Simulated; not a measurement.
A starting guess for SiB₁₂C₂:

```xyz
15
Lattice="2.8449 1.6425 4.3277 -2.8449 1.6425 4.3277 0.0000 -3.2850 4.3277" Properties=species:S:1:pos:R:3 pbc="T T T"
B     -1.4323    -0.8270     8.3113
B      1.4323     0.8270     4.6720
B      1.4323    -0.8270     8.3113
B     -1.4323     0.8270     4.6720
B      0.0000     1.6539     8.3113
B      0.0000    -1.6539     4.6720
B     -0.9211    -0.5318    11.4975
B      0.9211     0.5318     1.4858
B      0.9211    -0.5318    11.4975
B     -0.9211     0.5318     1.4858
B      0.0000     1.0636    11.4975
B      0.0000    -1.0636     1.4858
C      0.0000     0.0000     8.3165
C      0.0000     0.0000     4.6668
Si     0.0000     0.0000     6.4916
```

Problem. What pressure and largest force component does the unnamed program at the r²SCAN level (PAW) find here?

Solution. -11.8 GPa and 3.13 eV/Å.

Problem. Cell and atoms are relaxed under the start's symmetry. What changes?

Solution. The volume shrinks by 4.5 % and the energy changes by -62 meV/atom; space group R-3m. Structure at the end of this first relaxation, on a coarse k-mesh:
```xyz
15
Lattice="2.8206 1.6284 4.2063 -2.8206 1.6284 4.2063 0.0000 -3.2569 4.2063" Properties=species:S:1:pos:R:3 pbc="T T T"
B     -1.3914    -0.8033     8.1392
B      1.3914     0.8033     4.4797
B      1.3914    -0.8033     8.1392
B     -1.3914     0.8033     4.4797
B      0.0000     1.6066     8.1392
B      0.0000    -1.6066     4.4797
B     -0.9052    -0.5226    11.1892
B      0.9052     0.5226     1.4296
B      0.9052    -0.5226    11.1892
B     -0.9052     0.5226     1.4296
B      0.0000     1.0452    11.1892
B      0.0000    -1.0452     1.4296
C      0.0000     0.0000     8.0105
C      0.0000     0.0000     4.6084
Si     0.0000     0.0000     6.3094
```

The start of the workflow was typed in or built on a structure type; neither database checked (COD, Materials Project) lists it. Whether it is the stable phase at ambient conditions was not checked. Symmetry was held in the r²SCAN relaxation; its stability against distortions is not shown here.

Potentials: the earlier of the program's two PAW sets. The files were generated under PBE; for other functionals the program regenerates the frozen cores, and for LDA and PBEsol the local potential too.
